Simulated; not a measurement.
Data:

CsPbF3 (cubic perovskite)

```xyz
5
Lattice="4.8334 0.0000 0.0000 0.0000 4.8334 0.0000 0.0000 0.0000 4.8334" Properties=species:S:1:pos:R:3 pbc="T T T"
Cs     2.4167     2.4167     2.4167
Pb     0.0000     0.0000     0.0000
F      0.0000     2.4167     0.0000
F      2.4167     0.0000     0.0000
F      0.0000     0.0000     2.4167
```

Scan: atom 1 (Cs, nearest neighbour F at 3.418 Å; its periodic images, 4.8 Å or more away, move with it) is displaced along Cartesian z, direction (0.000, 0.000, 1.000) in Cartesian axes, by s. The other atoms stay.

Method: r2SCAN (plane waves to 500 eV, PAW, scalar-relativistic). k mesh 6×6×6 (Γ-centred), Fermi-Dirac smearing 0.05 eV. The energy includes the smearing's −TS. CsPbF3 was relaxed with its symmetry unable to fall. Spin-orbit coupling is left out, though Pb is heavy. The zero of ΔE is the undisplaced structure.

The scan covers s from -0.340 to 0.340 Å in 11 points.

**Question.** Is this a single well or a double well?

**Answer.** A single well with its minimum at or next to zero displacement.

**Question.** Is the energy the same for equal positive and negative displacements?

**Answer.** Even: the same for both signs. With its periodic images moving along, the atom's site symmetry in this cell is m-3m.

**Question.** What is the force constant k = d²E/ds² of this move at s = 0?

**Answer.** 0.63 eV/Å².

(A displaced cell: forces are minus the slopes of the energy, force constants its curvatures, and phonons follow from these.)
